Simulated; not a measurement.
AgSbTe2 in space group R-3m (No. 166; Ag on 3b, Sb on 3a, Te on 6c), DFT-PBE with PAW potentials, all energies at zero smearing, with the estimated change up to a 700 eV cutoff added, with one set of potentials and settings (totals compare only within such a set). Cell of 4 atoms (1 Ag, 1 Sb, 2 Te): -28035.304 eV.

| element | reference phase | E (eV/atom) |
|---|---|---|
| Ag | R-3m, 3 atoms in the cell | -7590.5531 |
| Sb | R-3m, 2 atoms in the cell | -6484.4916 |
| Te | P3_221, 3 atoms in the cell | -6979.9590 |

Formation energy per atom, worked out: (-28035.304 − 1×(-7590.5531) − 1×(-6484.4916) − 2×(-6979.9590))/4 = -0.085 eV/atom (-8 kJ per mol of atoms), at 0 K, without zero-point energy or fitted corrections.

The workflow started from a Materials Project entry (that database holds measured and hypothetical structures alike); the Crystallography Open Database files this formula in space group No. 166, but the cells were not matched. Whether it is the stable phase at ambient conditions was not checked. The cell was relaxed with PBE under the symmetry of its start; its stability against distortions is not shown here. No spin polarisation was allowed. The references are the lowest solids computed at this level, not always the standard phases. Scalar-relativistic: spin–orbit coupling is off unless named, which matters more the heavier the elements.

Potentials: the later of the program's two PAW sets.
